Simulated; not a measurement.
NaCrS₂O₈:
```xyz
12
Lattice="3.9760 2.5739 0.0000 -3.9760 2.5739 0.0000 -0.2157 0.0000 7.0486" Properties=species:S:1:pos:R:3 pbc="T T T"
Na    -0.1078     0.0000     3.5243
Cr     0.0000     0.0000     0.0000
S     -1.1500     2.5739     1.5410
S      0.9343     2.5739     5.5076
O     -1.7949     2.5739     2.8266
O      1.5792     2.5739     4.2220
O     -0.2696     3.7850     1.4250
O      0.0539     1.3627     5.6237
O      0.0539     3.7850     5.6237
O     -0.2696     1.3627     1.4250
O     -2.0652     2.5739     0.3810
O      1.8495     2.5739     6.6676
```
The run started spin-polarised and ended ferromagnetic.

Relaxed with r²SCAN. Special points in fractions of this cell's reciprocal vectors: Γ (0.000, 0.000, 0.000); C (0.355, 0.355, 0.000); C2 (-0.355, 0.645, 0.000); Y2 (-0.500, 0.500, 0.000); M2 (-0.500, 0.500, 0.500); D (-0.351, 0.649, 0.500); D2 (0.351, 0.351, 0.500); A (0.000, 0.000, 0.500); L2 (0.000, 0.500, 0.500); V2 (0.000, 0.500, 0.000).

List the band energies nearest the valence-band maximum at these points for plane-wave PAW r²SCAN.

In eV from the valence-band maximum; about four levels below and three above (degenerate sets whole), none deeper than 8.9 eV; points with the same levels are listed once.

| k | below | above |
|---|---|---|
| Γ ↑ | -1.12 -1.02 -0.60 -0.50 | 2.84 3.31 5.97 |
| C ↑ | -1.16 -0.73 -0.33 -0.17 | 2.88 3.19 8.52 |
| Y2 ↑ | -0.96 -0.96 -0.79 0.00 | 3.08 3.35 8.09 |
| M2 ↑ | -1.19 -0.96 -0.83 -0.01 | 3.07 3.33 8.43 |
| D ↑ | -1.33 -0.72 -0.26 -0.17 | 2.88 3.20 8.65 |
| A ↑ | -1.21 -1.21 -0.99 -0.48 -0.47 | 2.83 3.33 7.11 |
| L2 ↑ | -1.28 -0.78 -0.39 -0.10 | 2.63 3.23 8.57 |
| V2 ↑ | -1.29 -0.77 -0.38 -0.13 | 2.62 3.23 7.85 |
| Γ ↓ | -1.79 -1.34 -1.08 -1.06 | 3.39 3.67 3.72 |
| C ↓ | -1.71 -1.68 -1.47 -1.11 | 3.43 3.79 3.80 |
| Y2 ↓ | -1.71 -1.46 -1.32 -0.89 | 3.22 3.55 3.87 |
| M2 ↓ | -1.67 -1.38 -1.15 -1.14 | 3.23 3.52 3.87 |
| D ↓ | -1.63 -1.53 -1.47 -1.30 | 3.46 3.80 3.81 |
| A ↓ | -1.72 -1.64 -1.13 -0.90 | 3.41 3.69 3.73 |
| L2 ↓ | -1.69 -1.61 -1.59 -1.26 | 3.60 3.71 3.93 |
| V2 ↓ | -1.65 -1.56 -1.55 -1.27 | 3.58 3.70 3.92 |

Space group C2/m. The first step of the workflow began from a Materials Project structure, measured or hypothetical; the Crystallography Open Database copy checked does not list it. Its standing as an ambient phase is unchecked. The cell was relaxed with r²SCAN under the symmetry of its start; whether a distortion lowers the energy is not shown. Spin order of the final state: ferromagnetic, the only order run, not a proven ground state. The cell computed holds one magnetic atom, so no antiferromagnetic order was within reach. Other orbital occupations within this spin state were not tried. No Hubbard U is applied.

Potentials: the later of the program's two PAW sets.
